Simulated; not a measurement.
ZnS:
```xyz
4
Lattice="3.7384 0.0000 0.0000 -1.8692 3.2375 0.0000 0.0000 0.0000 6.1429" Properties=species:S:1:pos:R:3 pbc="T T T"
Zn     1.8692     1.0792     6.1401
Zn     0.0000     2.1584     3.0686
S      1.8692     1.0792     3.8434
S      0.0000     2.1584     0.7719
```

x, y and z are the axes in which the lattice vectors are written.

Task: Give the high-frequency dielectric tensor and the Born effective charge tensors of the independent atoms from DFPT, plane-wave PAW LDA.

Result: 
ε∞:
```
6.07  0.00  0.00
0.00  6.07  0.00
0.00  0.00  6.23
```
Z* of atom 1 (Zn), rows: field, columns: displacement, in e:
```
1.84  0.00  0.00
0.00  1.84  0.00
0.00  0.00  1.95
```
Z* of atom 3 (S), rows: field, columns: displacement, in e:
```
-1.84   0.00   0.00
 0.00  -1.84   0.00
 0.00   0.00  -1.95
```

Space group P6_3mc (wurtzite). Symmetry was held in the LDA relaxation; phonons on a q-mesh show no instability.

Potentials: the later of the program's two PAW sets.
